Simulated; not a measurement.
# Two-dimensional MoAs₄Si₂, first-principles data

MoAs4Si2:
```yaml
crystal:
  lattice:
    - [3.61755, 0.00000, 0.00000]
    - [-1.80878, 3.13289, 0.00000]
    - [0.00000, 0.00000, 46.00000]
  atoms:
    - { symbol: As, position: [0.33333, 0.66667, 0.39211] }
    - { symbol: Si, position: [0.66667, 0.33333, 0.41633] }
    - { symbol: As, position: [0.66667, 0.33333, 0.46751] }
    - { symbol: Mo, position: [0.00000, 0.00000, 0.50000] }
    - { symbol: As, position: [0.66667, 0.33333, 0.53249] }
    - { symbol: Si, position: [0.66667, 0.33333, 0.58367] }
    - { symbol: As, position: [0.33333, 0.66667, 0.60789] }
```
Free-standing layer in the xy plane with vacuum along z and no interaction between images.

Method: plane-wave PAW PBE. Lattice and atoms are relaxed at this level; other levels are named.

**Structure**

* **In-plane lattice**: a = 3.618 Å
* **Distance between the outermost nuclei**: 9.93 Å

**Electronic structure**

- Band gap = 0.60 eV (direct)
- Valence-band maximum = at K
- Conduction-band minimum = at K
- Ionisation potential (Kohn–Sham) = 4.84 eV
- Electron affinity (Kohn–Sham) = 4.23 eV
- Electron effective mass, in the valley at K = 0.53 mₑ
- Hole effective mass, in the valley at K = 0.42 mₑ
- Electron effective mass with spin–orbit coupling, in the valley at K = 0.43 mₑ
- Hole effective mass with spin–orbit coupling, in the valley at K = 0.34 mₑ
- Gap with spin–orbit coupling = 0.50 eV

Space group P-6m2 (MA2Z4 (prismatic core, outer Z over the empty site)-type). The layer was typed in or built on a layer type; whether it exists free-standing was not checked. The PBE relaxation kept the symmetry of its start; its stability against distortions is not shown here. The run is not spin-polarised. Spin–orbit coupling is left out wherever it is not named.

Potentials: the earlier of the program's two PAW sets.
